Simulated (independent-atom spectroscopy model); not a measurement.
Simulated ion backscattering from a thin film (Rutherford cross sections with L'Ecuyer screening, mean atomic weights, no energy loss or resonances); ideal resolution, and atoms about as light as the ion give no peak. Conditions: 2 MeV ⁴He ions, scattering angle 160°.

Q: Which composition gives this spectrum?

| energy (keV) | relative intensity |
| --- | --- |
| 1615 | 57.2 |
| 1720 | 67.9 |
| 1820 | 100.0 |

In this model the signal per atom, relative to the largest, is 0.229 for the peak at 1615, 0.453 for the peak at 1720, 1.00 for the peak at 1820.

A. Ho₂Ge₅Rh₃
B. HoGeRh
C. Ho₄Ge₈Rh
D. HoGe₄Rh₆

A: A. Assignments: 1615 Ge, 1720 Rh, 1820 Ho. Intensity over signal per atom gives Ge 57.2/0.229 ≈ 250, Rh 67.9/0.453 ≈ 150, Ho 100.0/1.00 ≈ 100, in the ratio 5 : 3 : 2.
